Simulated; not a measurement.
hypothetical PbI₂ (2H-MoS2 type, space group P6_3/mmc)

```xyz
6
Lattice="4.2728 0.0000 0.0000 -2.1364 3.7003 0.0000 0.0000 0.0000 14.3615" Properties=species:S:1:pos:R:3 pbc="T T T"
Pb     0.0000     2.4669     3.5904
Pb     2.1364     1.2334    10.7711
I      0.0000     2.4669     8.7303
I      2.1364     1.2334     1.5496
I      2.1364     1.2334     5.6312
I      0.0000     2.4669    12.8119
```

The slice is a (0001) plane (indices of the conventional cell) through the point (0.667, 0.333, 0.750) (fractional), spanned by u = [110] and v = [1 -1 0] in vectors of this cell: u (4.27 Å) and v (7.40 Å, at 90° to u). It covers one period; positions are fractions (u, v).

Method: PBEsol-D3(BJ) (plane waves to 420 eV, PAW, scalar-relativistic). k mesh 9×9×3. Near the nuclei the fields are pseudised (PAW); where an atom keeps semicore shells as valence, they peak there. PbI2 was placed on the 2H-MoS2 prototype; in this space group it isn't among the measured cells at hand, so it is a hypothetical phase, unless it forms under other conditions; the measured ambient cells at hand have space group No. 156 or 164 or 166 or 186. PbI2 was relaxed with its symmetry unable to fall. Spin-orbit coupling is left out, though I and Pb are heavy.

Predict the map of the electron localisation function (ELF) on the slice.


```
|x:@@+. .+@@:|
|%@@%=   =%@@|
|##*=.   .=*#|
|--:.     .:-|
|...   .   ..|
|....:+*+:...|
|...-*%@%*-..|
|..:+@@%@@+:.|
|..=#@:x:@#=.|
| .+@%xxx%@+.|
| .+@@:x:@@+.|
|  =%@@%@@%= |
|  .=*###*=. |
|   .:---:.  |
|.   .....   |
|*+:.......:+|
|@%*-.....-*%|
|%@@+:...:+@@|
|x:@#=...=#@:|
|xx%@+. .+@%x|
```
Scale: ten equal steps from 0.01 (start of ' ') to 0.44 (end of '@'), in the order ' .:-=+*#%@'. Values: electron localisation function (ELF). The map has 12 points along u (one character each, u = 0 at the left) and 20 along v (v = 0 in the bottom row). Points within 0.5 Å of a nucleus are blanked (x), as the pseudised field means little there.
